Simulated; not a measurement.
AlN:
```cif
data_Al4N4
_chemical_formula_sum 'Al4 N4'
_space_group_name_H-M_alt 'Fm-3m'
_space_group_IT_number 225
_space_group_name_Hall '-F 4 2 3'
_cell_length_a 4.04453
_cell_length_b 4.04453
_cell_length_c 4.04453
_cell_angle_alpha 90.000
_cell_angle_beta 90.000
_cell_angle_gamma 90.000
loop_
_atom_site_label
_atom_site_type_symbol
_atom_site_symmetry_multiplicity
_atom_site_Wyckoff_symbol
_atom_site_fract_x
_atom_site_fract_y
_atom_site_fract_z
_atom_site_occupancy
Al1 Al 4 a 0.00000 0.00000 0.00000 1
N1 N 4 b 0.50000 0.50000 0.50000 1
```
(The calculation used a cell of 2 atoms; values per cell refer to that cell.)

Relaxed with PBEsol. 

Task: HSE06 on this cell (PAW) gives a gap of 6.03 eV. What does PBEsol give?

Result: 4.55 eV.

Cost on shared cores: the PBEsol run (SCF on a 12×12×12 mesh, then bands and DOS) very roughly 4 core-seconds, the HSE06 run (SCF on 9×9×9, then a few points) about 40 core-seconds (a rough figure); the tasks are unlike.

This is a known high-pressure phase of the composition, computed here at zero pressure and temperature. The cell was relaxed with PBEsol under the symmetry of its start; phonons on a q-mesh show no instability. The volume moved by -16 % from the start of the relaxation.

Potentials: the earlier of the program's two PAW sets. The files were generated under PBE; for other functionals the program regenerates the frozen cores, and for LDA and PBEsol the local potential too.

The program is a plane-wave DFT code.
